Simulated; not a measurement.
A run. Input:

Input:
```yaml
crystal:
  lattice:
    - [3.071466654, 0.0, 0.0]
    - [0.0, 3.071466654, 0.0]
    - [0.0, 0.0, 3.071466654]
  atoms:
    - { symbol: Co, position: [0.0, 0.0, 0.0] }
    - { symbol: Sc, position: [0.5, 0.5, 0.5] }
kpoints:
  mp_grid: { grid: [13, 13, 13] }
  band_path:
    path:
      - [[0.0, 0.0, 0.0], [0.0, 0.5, 0.0], [0.5, 0.5, 0.0], [0.0, 0.0, 0.0], [0.5, 0.5, 0.5], [0.0, 0.5, 0.0]]  # Γ-X-M-Γ-R-X
      - [[0.5, 0.5, 0.5], [0.5, 0.5, 0.0]]  # R-M
    npoints: 18
basis: { xc_grid: 2 }
hamiltonian:
  xc: pbesol
  pseudopotentials: { kind: paw }
scf:
  n_extra_bands: 8
  convergence: { dr2_threshold: 0.0000000001 }
  occupations: { method: gaussian, width: 0.1 }
checkpoint: { write: metal.run }
output:
  forces: true
  stress: true
  eigenvalues: true
  cutoff_correction: 700 eV
  dos:
    e_range: [-15.0, 12.0]
    de: 0.05
    nscf_kmesh: { grid: [20, 20, 20] }
    projected: { site_lists: { cell: [Co, Sc] } }
```

Output (shortened):

```
Pseudopotential: Co, paw, valence charge 17
Pseudopotential: Sc, paw, valence charge 11
Functional definition: PBEsol
Crystal: 2 atoms, lattice volume = 28.976 Å³
Basis set: ecut = 420 eV, 587 PW (Γ), exchange–correlation on 48×48×48 points (8 copies of the dense FFT grid, shifted against one another)
Bands: 22, of which v1, the nominal top of the filled ones, is band 14 counted from 1 (13 counted from 0)
Symmetry: 48 space group operations
Space group: Pm-3m (ITA 221), of the structure as read, at distance tolerance 3.1e-5 Å
k-points: 84 of 2197
SCF iter   1: F=—  HF=-7205.103367 eV  |F-HF|=—  |Δ(HF+E_count)|=         —  Δρ=2.90e-2  dr2=1.69e-1  ethr=1.77e-3  ⟨swp⟩=4.3  Hψ=6948  notcnv=0  defer=1
preconditioner: auto → none
SCF iter   2: F=—  HF=-7205.094248 eV  |F-HF|=—  |Δ(HF+E_count)|=   9.12e-3  Δρ=1.33e-2  dr2=3.88e-2  ethr=6.03e-4  ⟨swp⟩=2.0  Hψ=2690  notcnv=0  defer=29
SCF iter   3: F=—  HF=-7205.091994 eV  |F-HF|=—  |Δ(HF+E_count)|=   2.25e-3  Δρ=2.00e-3  dr2=8.76e-4  ethr=1.39e-4  ⟨swp⟩=1.0  Hψ=1663  notcnv=0  defer=29
SCF iter   4: F=—  HF=-7205.091960 eV  |F-HF|=—  |Δ(HF+E_count)|=   3.46e-5  Δρ=1.86e-4  dr2=2.03e-6  ethr=3.13e-6  ⟨swp⟩=1.1  Hψ=1671  notcnv=0  defer=29
SCF iter   5: F=—  HF=-7205.091957 eV  |F-HF|=—  |Δ(HF+E_count)|=   2.54e-6  Δρ=1.72e-5  dr2=6.63e-8  ethr=7.25e-9  ⟨swp⟩=2.2  Hψ=2375  notcnv=0  defer=29
SCF iter   6: F=—  HF=-7205.091957 eV  |F-HF|=—  |Δ(HF+E_count)|=   6.91e-9  Δρ=4.88e-6  dr2=4.48e-9  ethr=2.37e-10  ⟨swp⟩=2.6  Hψ=2595  notcnv=0  defer=29
SCF iter   7: F=-7205.091957 eV  HF=-7205.091957 eV  |F-HF|=9.09e-13  |Δ(HF+E_count)|=  4.00e-10  Δρ=1.97e-7  dr2=3.60e-12  ethr=1.00e-12  ⟨swp⟩=6.7  Hψ=8401  notcnv=0
SCF 1 converged in 7 iterations: F = -7205.091957 eV  dr2 = 3.60e-12
NSCF: frozen V_eff on 110 k-points
NSCF: frozen V_eff on 286 k-points
SCF converged after 7 iterations
Free energy (F): -7205.091957 eV
Harris-Foulkes:  -7205.091957 eV  (|F-HF|=9.09e-13)
Internal energy: -7205.088258 eV  (E = F + TS)
E sigma→0 (E₀):  -7205.090108 eV
Entropy (-TS):   -0.003699 eV (-1.849 meV/atom)
Estimated correction to a cutoff of 700 eV: -0.003651 eV
Fermi energy:    14.920704 eV
--- Per-component energies (eV) ---
  E_band       = -399.120932
  E_kinetic    = 722.085150
  E_local      = -3998.942513  (includes V_loc(G=0)·N_el)
  E_nonlocal   = 541.424484
  E_hartree    = 1640.341627
  E_xc         = -262.759608
  E_vxc        = -335.302361  (∫ρ·V_xc dr)
  E_paw        = -2417.631289  (= ΣΔE_a)
  E_vpaw       = -609.068975  (= ΣTr[D̂ρ^β])
  E_aug_tail   = 0.000049  (compensation charges beyond the density's cutoff)
  E_ewald      = -3429.923602
  E_core_change = 0.317444  (= ΣΔE_core)
  E_smearing   = -0.003699  (= −TS)
  E_closure    = 0.000000  (closes the sum)
  Σ components = -7205.091957   (vs F -7205.091957, Δ=0.00e0)
  [band-id]    e_kinetic+e_local+e_nonlocal+2·e_hartree+e_vxc+e_vpaw+e_augmentation_tail = -399.120912   (vs E_band -399.120932, Δ=1.93e-5)
--- Forces (eV/Å), atoms counted from 1 ---
  atom   1  Co     0.00000000     0.00000000     0.00000000
  atom   2  Sc     0.00000000     0.00000000     0.00000000
  max |Σ_I F_I| component: 0.0 eV/Å
--- Stress (GPa, compression-positive) ---
        0.009353       0.000000       0.000000
        0.000000       0.009353       0.000000
        0.000000       0.000000       0.009353
  P = ⅓ Tr σ = 0.0094 GPa (0.094 kbar)
--- Band table (eV; the first three rows and the last of 84) ---
  k-point 0: bands = ["-79.2631", "-42.6982", "-42.6982", "-42.6982", "-33.5437", "-12.1121", "-12.1121", "-12.1121", "8.1342", "11.9274", "11.9274", "14.0257", "14.0257", "14.0257", "16.8257", "16.8257", "19.5490", "19.5490", "19.5490", "23.8466", "23.8466", "23.8466"]
  k-point 1: bands = ["-79.2630", "-42.6992", "-42.6981", "-42.6981", "-33.5408", "-12.1383", "-12.1102", "-12.1102", "8.2498", "11.9742", "11.9788", "14.0158", "14.0158", "14.0409", "16.7729", "16.8405", "19.3234", "19.3234", "19.5289", "23.3956", "24.1768", "24.1768"]
  k-point 2: bands = ["-79.2629", "-42.7021", "-42.6978", "-42.6978", "-33.5328", "-12.2101", "-12.1050", "-12.1050", "8.5887", "12.1101", "12.1168", "13.9894", "13.9894", "14.0837", "16.6194", "16.8505", "18.8066", "18.8066", "19.4725", "22.4046", "25.0096", "25.0096"]
  k-point 83: bands = ["-79.2602", "-42.7118", "-42.7118", "-42.7118", "-33.4104", "-12.4268", "-12.4265", "-12.4265", "13.1175", "13.1745", "13.1745", "13.7444", "13.7546", "13.7546", "14.7605", "14.7605", "20.1248", "20.1248", "21.3953", "23.1224", "23.7283", "23.7283"]
```

Cost: roughly 19 core-seconds on shared cores.

The workflow started from an entry of the Crystallography Open Database (COD). Whether it is the stable phase at ambient conditions was not checked. The cell was relaxed with PBEsol under the symmetry of its start; of distortions, only those at the zone centre were tested. No spin polarisation was allowed.

Potentials: the later of the program's two PAW sets.

The program is a plane-wave DFT code.
